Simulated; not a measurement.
**AgAt (space group F-43m, from a cell of AgI), explained**

Level of theory: DFT, PBE, scalar-relativistic, no spin polarisation; plane waves to 600 eV with PAW datasets, Γ-centred 8×8×8 mesh, 0.05 eV Gaussian smearing. The datasets are the program's generated set soft_2.

The start was a prototype's sites filled with these elements, not a measured cell.

The relaxed structure (symmetry read at 0.01 Å). The structure is cubic, space group F-43m (No. 216). Conventional cell: a = 6.817 Å, b = 6.817 Å, c = 6.817 Å, α = 90.00°, β = 90.00°, γ = 90.00°. Around Ag (site symmetry -43m) lie 4 At at 2.95 Å. Around At (site symmetry -43m) lie 4 Ag at 2.95 Å. (Neighbours are counted to 15 % beyond the shortest distance.)

Results at this level of theory:

```
Volume                                                : 39.61 Å³/atom
Band gap                                              : 0.50 eV
Smallest direct gap                                   : 0.50 eV
Bader charges                                         : Ag 0.18; At -0.18 e
Formation energy from the elements (0 K, uncorrected) : -0.15 eV/atom
Bulk modulus (Birch–Murnaghan)                        : 24 GPa
Pressure derivative B0′                               : 5.3
Shear modulus (Hill)                                  : 5.4 GPa
Young's modulus                                       : 15.2 GPa
Poisson's ratio                                       : 0.40
Elastically stable                                    : yes
```

Should it be a metal or an insulator?

Formal charges Ag⁺, At⁻ balance and leave closed shells on every ion, so a band insulator is expected, and the gap is 0.50 eV.

What kind of gap is it?

It is direct, 0.50 eV. Within 0.6 eV of the edges the projected states are 73 % At 6p at the top of the valence band and 66 % Ag 5s at the bottom of the conduction band. Spin–orbit coupling, left out here, shifts 6p levels by as much as this gap and could close it. The valence edge mixes anion p with metal states, so the bond is partly covalent and the gap isn't a plain transfer from At to Ag.

How stiff is it, in energy terms?

B0·V0 = 24.3 GPa × 39.61 Å³ = 6.01 eV/atom sets the scale: near the minimum ΔE ≈ ½ B0 V0 x², with x = V/V0 − 1, and a pressure of 0.24 GPa squeezes the volume by about 1 %. At the ends of the curve: x = −5.5 % predicts 9.1 meV/atom and the run gives 10.2; x = +10.0 % predicts 30.0 meV/atom and the run gives 24.5. Compression costs more and expansion less than the parabola says, since the crystal stiffens as it shrinks; B0′ measures that.

Which Debye temperature follows from the elastic moduli?

K = 24 GPa and G = 5.4 GPa (Hill). With a density of 6.663 g/cm³ (mean mass 158.9 u, 39.61 Å³/atom), K = 24.30 and G = 5.43 GPa from the unrounded constants, v_l = √((K + 4G/3)/ρ) = 2180 m/s and v_t = √(G/ρ) = 900 m/s. The mean [(1/v_l³ + 2/v_t³)/3]^(−1/3) is 1020 m/s, and θ_D = (ħ/k_B)(6π²/V)^(1/3) v_m ≈ 89 K, with V the volume an atom.

Spin–orbit coupling, which matters for such heavy elements, is left out. The cutoff lies a little under the one recommended for one of the datasets.

Wall times with 2 atoms in the input, where recorded: PBE single point (8 runs), 6.5 to 52 s each; PBE elastic-constant run, 3.1 min. They ran on 2 threads of Arm Neoverse N1. Launch command: `dft run input.yaml --threads 2 --pin off --max-ram 3072MiB --backend cpu --events-out ev --progress --plain --runs-dir out`. Each time covers all that its run computed. The hosts were shared, and the program was a development build.
